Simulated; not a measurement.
A sheet of C$_{3}$H (diamond (111) sheet of 3 bilayers, P-3m1 in the vacuum cell, 8 atoms) is relaxed with the unnamed program at the PBE level (PAW). What in-plane lattice and thickness result?

a = 2.529 Å; 6.81 Å between the outermost nuclei.

Band gap: 2.88 eV (direct). Valence-band maximum: at Γ. Conduction-band minimum: at Γ. Ionisation potential (Kohn–Sham): 3.84 eV. Electron affinity (Kohn–Sham): 0.96 eV. Electron effective mass, in the valley at Γ: 1.1 mₑ. Hole effective mass, in the valley at Γ: band 1: 0.83 mₑ; band 2: 0.28 mₑ.

The layer was typed in or built on a layer type; whether it exists free-standing was not checked. Symmetry was held in the PBE relaxation; whether a distortion lowers the energy is not shown.

Potentials: the later of the program's two PAW sets.
